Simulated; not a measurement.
Zr4O:
```
CELL_PARAMETERS angstrom
      2.82603     1.63161    10.37557
     -2.82603     1.63161    10.37557
      0.00000    -3.26322    10.37557
ATOMIC_POSITIONS crystal
  Zr 0.62250 0.96334 0.29128
  Zr 0.37750 0.03666 0.70872
  Zr 0.29128 0.62250 0.96334
  Zr 0.70872 0.37750 0.03666
  Zr 0.96334 0.29128 0.62250
  Zr 0.03666 0.70872 0.37750
  Zr 0.12373 0.46809 0.78427
  Zr 0.87627 0.53191 0.21573
  Zr 0.78427 0.12373 0.46809
  Zr 0.21573 0.87627 0.53191
  Zr 0.46809 0.78427 0.12373
  Zr 0.53191 0.21573 0.87627
  O  0.50000 0.50000 0.50000
  O  0.25000 0.25000 0.25000
  O  0.75000 0.75000 0.75000
```

Relaxed with r²SCAN. Special points in fractions of this cell's reciprocal vectors: Γ (0.000, 0.000, 0.000); T (0.500, 0.500, 0.500); H2 (0.817, 0.183, 0.500); H0 (0.500, -0.183, 0.183); L (0.500, 0.000, 0.000); S0 (0.342, -0.342, 0.000); S2 (0.658, 0.000, 0.342); F (0.500, 0.000, 0.500).

Problem. List the band energies nearest the Fermi level at these points for the unnamed program at the r²SCAN level (PAW).

Solution. In eV from the Fermi level; about four levels below and three above (degenerate sets whole), none deeper than 8.9 eV; points with the same levels are listed once.

```tsv
k	below	above
Γ	-0.59 -0.59 -0.25 -0.25 -0.22	0.04 0.27 0.27
T	-0.26 -0.20 -0.20 -0.05	0.13 0.13 0.42 0.42
H2	-0.75 -0.69 -0.56 -0.46	0.39 0.42 0.56
L	-0.89 -0.65 -0.62 -0.36	0.11 0.46 0.46
S0	-0.80 -0.71 -0.52 -0.50	0.33 0.48 0.55
F	-0.82 -0.45 -0.20 -0.09	0.46 0.67 0.85
```

Space group R-3. The workflow started from a Materials Project entry (that database holds measured and hypothetical structures alike); the Crystallography Open Database copy checked does not list it. Its standing as an ambient phase is unchecked. The cell was relaxed with r²SCAN under the symmetry of its start; its stability against distortions is not shown here. The run is not spin-polarised. Scalar-relativistic: spin–orbit coupling is off unless named, which matters more the heavier the elements.

Potentials: the earlier of the program's two PAW sets. The files were generated under PBE; for other functionals the program regenerates the frozen cores, and for LDA and PBEsol the local potential too.
